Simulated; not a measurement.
## PtSe2: do the settings matter for the field gradients?

Cell: a computed structure from the Materials Project (it need not be an observed phase), taken as it stands.

```
CELL_PARAMETERS angstrom
3.71731 0.00000 0.00000
-1.85865 3.21928 0.00000
0.00000 0.00000 5.82007
ATOMIC_POSITIONS crystal
Pt 0.00000 0.00000 0.00000
Se 0.66667 0.33333 0.77461
Se 0.33333 0.66667 0.22539
```

Atom numbers follow the list; atoms alike are taken as one site, whose name carries the number of the first.

Reference run. Method: Kohn–Sham DFT, PBE, plane waves and PAW, scalar-relativistic, 420 eV cutoff, Γ-centred 9×9×5 k-points, Fermi–Dirac smearing 0.02 eV.

Problem. The input is changed as follows: `kpoints.mp_grid.shift`: not typed → [0.5, 0.5, 0.5]. What happens to V_zz (10²¹ V/m²) and η?

Solution. 

| site | atom | V_zz reference | η reference | V_zz changed | η changed |
| --- | --- | --- | --- | --- | --- |
| Pt | 1 | 8.37 | 0.00 | 8.39 | 0.00 |
| Se | 2 | -8.07 | 0.00 | -8.09 | 0.00 |

No V_zz moves by more than 0.03. SCF iterations: 7 and 7. New warnings: symmetry narrowed by mesh.

On the reference run: Spin–orbit coupling is left out, which by the program's warning shifts gradients at and beside heavy atoms such as Pt by some per cent, and by up to a factor of two.

Timing: of two timed runs behind this (inputs of 3 atoms), the shorter needed 9.3 s of wall time and the longer 10 s, on one thread of Intel Xeon Platinum 8488C (Sapphire Rapids). Launch command: `dft run input.yaml --threads 1 --pin off --max-ram 3072MiB --backend cpu --events-out ev --progress --plain --runs-dir out`. The hosts were shared with other jobs. The program was a development build.
